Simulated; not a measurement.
Input file for the program:

Input:
```yaml
crystal:
  lattice:
    - [0.0, 4.1922, 4.6143]
    - [2.4718, 0.0, 4.6143]
    - [2.4718, 4.1922, 0.0]
  atoms:
    - { symbol: Ga, position: [0.07906, 0.42094, 0.07906] }
    - { symbol: Ga, position: [0.42094, 0.07906, 0.42094] }
    - { symbol: Ga, position: [0.17094, 0.82906, 0.17094] }
    - { symbol: Ga, position: [0.82906, 0.17094, 0.82906] }
    - { symbol: Ti, position: [0.75, 0.75, 0.75] }
    - { symbol: Ti, position: [0.5, 0.5, 0.5] }
kpoints:
  mp_grid: { grid: [9, 9, 9] }
basis: { xc_grid: 2 }
hamiltonian:
  xc: pbe
  pseudopotentials: { paw: { folder: ./paw }, kind: paw }
scf:
  occupations: { method: gaussian, width: 0.1 }
relax:
  f_tol: 0.02
  max_steps: 150
  cell: {}
output: { eigenvalues: true }
```

Output (shortened):

```
Pseudopotential: Ga, paw, valence charge 13
Pseudopotential: Ti, paw, valence charge 12
Functional definition: PBE
Crystal: 6 atoms, lattice volume = 95.629 Å³
Basis set: ecut = 420 eV, 1877 PW (Γ), exchange–correlation on 90×72×72 points (8 copies of the dense FFT grid, shifted against one another)
Bands: 46, of which v1, the nominal top of the filled ones, is band 38 counted from 1 (37 counted from 0)
Symmetry: 8 space group operations
Space group: Fddd (ITA 70), of the structure as read, at distance tolerance 4.6e-5 Å
k-points: 125 of 729
SCF 1 converged in 9 iterations: F = -20132.676568 eV  dr2 = 7.44e-9
relax step   1: F+E_penalty+E_count = -20132.67656800 eV  Δ(F+E_penalty+E_count) = +0.000e0 eV  max|allowed force component| = 4.976e-2 eV/Å  Δτ_max = 0.0000 Å  P = +4.611 GPa  Ω = 95.629 Å³  (9 SCF iters, dr2 threshold 1.00e-7 eV, accepted)
Crystal: 6 atoms, lattice volume = 101.835 Å³
Basis set: ecut = 420 eV, 2001 PW (Γ), exchange–correlation on 90×72×72 points (8 copies of the dense FFT grid, shifted against one another)
SCF 2 converged in 6 iterations: F = -20132.764943 eV  dr2 = 3.38e-7
relax step   2: F+E_penalty+E_count = -20132.76494303 eV  Δ(F+E_penalty+E_count) = -8.838e-2 eV  max|allowed force component| = 6.484e-3 eV/Å  Δτ_max = 0.0021 Å  P = -1.526 GPa  Ω = 101.835 Å³  energy of the carried Pulay correction = -2.131e-3 eV  (6 SCF …
Crystal: 6 atoms, lattice volume = 100.354 Å³
Basis set: ecut = 420 eV, 1969 PW (Γ), exchange–correlation on 90×72×72 points (8 copies of the dense FFT grid, shifted against one another)
SCF 3 converged in 6 iterations: F = -20132.776508 eV  dr2 = 1.74e-8
relax step   3: F+E_penalty+E_count = -20132.77650838 eV  Δ(F+E_penalty+E_count) = -1.157e-2 eV  max|allowed force component| = 1.201e-2 eV/Å  Δτ_max = 0.0037 Å  P = -0.256 GPa  Ω = 100.354 Å³  energy of the carried Pulay correction = -1.643e-3 eV  (6 SCF …
Crystal: 6 atoms, lattice volume = 100.181 Å³
Basis set: ecut = 420 eV, 1965 PW (Γ), exchange–correlation on 90×72×72 points (8 copies of the dense FFT grid, shifted against one another)
SCF 4 converged in 6 iterations: F = -20132.779283 eV  dr2 = 7.93e-9
relax step   4: F+E_penalty+E_count = -20132.77928347 eV  Δ(F+E_penalty+E_count) = -2.775e-3 eV  max|allowed force component| = 5.203e-3 eV/Å  Δτ_max = 0.0070 Å  P = -0.174 GPa  Ω = 100.181 Å³  energy of the carried Pulay correction = -1.585e-3 eV  (6 SCF …
Crystal: 6 atoms, lattice volume = 99.882 Å³
Basis set: ecut = 420 eV, 1975 PW (Γ), exchange–correlation on 90×72×72 points (8 copies of the dense FFT grid, shifted against one another)
SCF 5 converged in 6 iterations: F = -20132.781404 eV  dr2 = 3.34e-8
relax step   5: F+E_penalty+E_count = -20132.78140406 eV  Δ(F+E_penalty+E_count) = -2.121e-3 eV  max|allowed force component| = 9.387e-3 eV/Å  Δτ_max = 0.0076 Å  P = +0.013 GPa  Ω = 99.882 Å³  energy of the carried Pulay correction = -1.484e-3 eV  (6 SCF …
Crystal: 6 atoms, lattice volume = 99.820 Å³
Basis set: ecut = 420 eV, 1979 PW (Γ), exchange–correlation on 90×72×72 points (8 copies of the dense FFT grid, shifted against one another)
SCF 6 converged in 6 iterations: F = -20132.781726 eV  dr2 = 8.11e-9
relax step   6: F+E_penalty+E_count = -20132.78172643 eV  Δ(F+E_penalty+E_count) = -3.224e-4 eV  max|allowed force component| = 1.576e-3 eV/Å  Δτ_max = 0.0061 Å  P = +0.018 GPa  Ω = 99.820 Å³  energy of the carried Pulay correction = -1.463e-3 eV  (6 SCF …
Crystal: 6 atoms, lattice volume = 99.811 Å³
SCF 7 converged in 6 iterations: F = -20132.781767 eV  dr2 = 2.18e-10
relax step   7: F+E_penalty+E_count = -20132.78176739 eV  Δ(F+E_penalty+E_count) = -4.096e-5 eV  max|allowed force component| = 4.108e-4 eV/Å  Δτ_max = 0.0014 Å  P = +0.002 GPa  Ω = 99.811 Å³  energy of the carried Pulay correction = -1.460e-3 eV  (6 SCF …
Crystal: 6 atoms, lattice volume = 99.811 Å³
SCF 8 converged in 7 iterations: F = -20132.782890 eV  dr2 = 4.18e-12
relax step   8: F+E_penalty+E_count = -20132.78288961 eV  Δ(F+E_penalty+E_count) = -1.122e-3 eV  max|allowed force component| = 4.909e-4 eV/Å  Δτ_max = 0.0000 Å  P = -0.008 GPa  Ω = 99.811 Å³  stress off target by 8.80e-3 GPa  SCF on the basis re-selected at …
SCF converged after 7 iterations
Free energy (F): -20132.782890 eV
Harris-Foulkes:  -20132.782890 eV  (|F-HF|=7.28e-12)
Internal energy: -20132.748160 eV  (E = F + TS)
E sigma→0 (E₀):  -20132.765525 eV
Entropy (-TS):   -0.034730 eV (-5.788 meV/atom)
Fermi energy:    11.959551 eV
--- Per-component energies (eV) ---
  E_band       = -357.522156
  E_kinetic    = 1007.977546
  E_local      = -6401.106693  (includes V_loc(G=0)·N_el)
  E_nonlocal   = -259.060927
  E_hartree    = 3881.137176
  E_xc         = -488.428968
  E_vxc        = -518.277684  (∫ρ·V_xc dr)
  E_paw        = -10035.866242  (= ΣΔE_a)
  E_vpaw       = -1949.327770  (= ΣTr[D̂ρ^β])
  E_aug_tail   = -0.000928  (compensation charges beyond the density's cutoff)
  E_ewald      = -7837.399124
  E_smearing   = -0.034730  (= −TS)
  E_closure    =  0.000000  (closes the sum)
  Σ components = -20132.782890   (vs F -20132.782890, Δ=0.00e0)
--- Forces (eV/Å), atoms counted from 1 ---
  atom   1  Ga     0.00000000    -0.00049091     0.00000000
  atom   2  Ga     0.00000000     0.00049091     0.00000000
  atom   3  Ga     0.00000000     0.00049091     0.00000000
  atom   4  Ga     0.00000000    -0.00049091     0.00000000
  atom   5  Ti     0.00000000     0.00000000     0.00000000
  atom   6  Ti     0.00000000     0.00000000     0.00000000
  max |Σ_I F_I| component: 6.51e-19 eV/Å
--- Stress (GPa, compression-positive) ---
       -0.006859       0.000000       0.000000
        0.000000      -0.007488       0.000000
        0.000000       0.000000      -0.008804
  P = ⅓ Tr σ = -0.0077 GPa (-0.077 kbar)
--- Band table (eV; the first three rows and the last of 125) ---
  k-point 0: bands = ["-44.8742", "-44.8608", "-21.1990", "-21.1690", "-21.1575", "-21.1430", "-21.1331", "-21.0594", "-2.6143", "-2.5750", "-2.5609", "-2.5266", "-2.4977", "-2.4550", "-2.4503", "-2.4255", "-2.4108", "-2.3938", "-2.3880", "-2.3808", …
  k-point 1: bands = ["-44.8739", "-44.8611", "-21.1986", "-21.1696", "-21.1586", "-21.1464", "-21.1278", "-21.0607", "-2.6151", "-2.5738", "-2.5673", "-2.5091", "-2.5058", "-2.4665", "-2.4622", "-2.4277", "-2.4067", "-2.4022", "-2.3976", "-2.3826", …
  k-point 2: bands = ["-44.8731", "-44.8619", "-21.1973", "-21.1715", "-21.1626", "-21.1485", "-21.1195", "-21.0640", "-2.6150", "-2.5837", "-2.5518", "-2.5275", "-2.5071", "-2.4806", "-2.4695", "-2.4407", "-2.4174", "-2.4070", "-2.3925", "-2.3795", …
  k-point 124: bands = ["-44.8676", "-44.8672", "-21.1907", "-21.1907", "-21.1464", "-21.1441", "-21.0986", "-21.0958", "-2.6148", "-2.6108", "-2.5141", "-2.5138", "-2.4741", "-2.4686", "-2.4638", "-2.4505", "-2.4225", "-2.4060", "-2.3879", "-2.3749", …
--- Relaxed structure (7 steps of the walk, 7 accepted, 1 SCFs on fresh bases) ---
  F+E_penalty+E_count = -20132.78288961 eV   max|allowed force component| = 4.909e-4 eV/Å   (the final SCF, on the basis selected at the relaxed cell)
  cell:  # Å, volume = 99.8107 Å³
    - [0.0, 4.161316415650771, 4.602226773073149]
    - [2.6058426115008135, 0.0, 4.602226773073149]
    - [2.6058426115008135, 4.161316415650771, 0.0]
  atoms:
    - { symbol: Ga, position: [0.08188794723627746, 0.41811205276372254, 0.08188794723627746] }
    - { symbol: Ga, position: [0.41811205276372254, 0.08188794723627746, 0.41811205276372254] }
    - { symbol: Ga, position: [0.16811205276372254, 0.8318879472362775, 0.16811205276372254] }
    - { symbol: Ga, position: [0.8318879472362775, 0.16811205276372254, 0.8318879472362775] }
    - { symbol: Ti, position: [0.7500000000000001, 0.7500000000000001, 0.7500000000000001] }
    - { symbol: Ti, position: [0.5, 0.5, 0.5] }
```

Cost: about 4 core-minutes (a rough figure) on shared cores.

The start of the workflow was typed in or built on a structure type; neither database checked (COD, Materials Project) lists it. Its standing as an ambient phase is unchecked. Symmetry was held in the PBE relaxation; whether a distortion lowers the energy is not shown. The run is not spin-polarised. Spin–orbit coupling is left out wherever it is not named.

Potentials: the earlier of the program's two PAW sets.

The program is a plane-wave DFT code.
